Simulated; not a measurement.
Straining TaSnO₃

Level of theory: DFT PBEsol, scalar-relativistic, plane waves, PAW. (420 eV cutoff, 10×10×10 k-mesh, Gaussian smearing of 0.10 eV, no spin polarisation)

Starting point, cell and atoms relaxed:

```
CELL_PARAMETERS angstrom
4.02483 0.00000 0.00000
0.00000 4.02483 0.00000
0.00000 0.00000 4.02483
ATOMIC_POSITIONS crystal
Ta 0.50000 0.50000 0.50000
Sn 0.00000 0.00000 0.00000
O 0.00000 0.50000 0.50000
O 0.50000 0.00000 0.50000
O 0.50000 0.50000 0.00000
```

Deformation: biaxial strain in the a-b plane, with the length and tilt of c and the atoms relaxed, all within the symmetry that the strain leaves. Energies are extrapolated to zero smearing.

A cell with an odd number of electrons and no spin polarisation is a metal by construction and may be lower with spin. Spin–orbit coupling is left out, which can shift energies with elements as heavy as these.

| strain (%) | ΔE (meV/atom) | a (Å) | b (Å) | c (Å) |
| --- | --- | --- | --- | --- |
| -3.0 | 35.4 | 3.904 | 3.904 | 4.108 |
| -2.0 | 15.3 | 3.944 | 3.944 | 4.078 |
| -1.0 | 3.7 | 3.985 | 3.985 | 4.051 |
| +0.0 | 0.0 | 4.025 | 4.025 | 4.025 |
| +1.0 | 3.4 | 4.065 | 4.065 | 4.002 |
| +2.0 | 13.2 | 4.105 | 4.105 | 3.980 |
| +3.0 | 28.7 | 4.146 | 4.146 | 3.959 |

Problem. What stiffness (1/V) d²E/dε² at zero strain does a cubic fit over all points give?

Solution. A cubic fit gives (1/V) d²E/dε² = 875 GPa at zero strain (twice the biaxial modulus).

Problem. How does the free axis c answer a small strain?

Solution. Between the innermost points its strain is -0.61 times the applied one.

Wall time of the runs with 5 atoms in the input, where recorded: PBEsol single point, 10 s on one thread of Arm Neoverse N1; PBEsol cell relaxation (6 runs), 45 to 86 s each on one thread of Arm Neoverse V1. Launch command: `dft run input.yaml --threads 1 --pin off --max-ram 2560MiB --backend cpu --events-out ev --progress --plain --runs-dir out`. The times give a sense of scale, and aren't a controlled comparison. The hosts were shared, and the program was a development build.
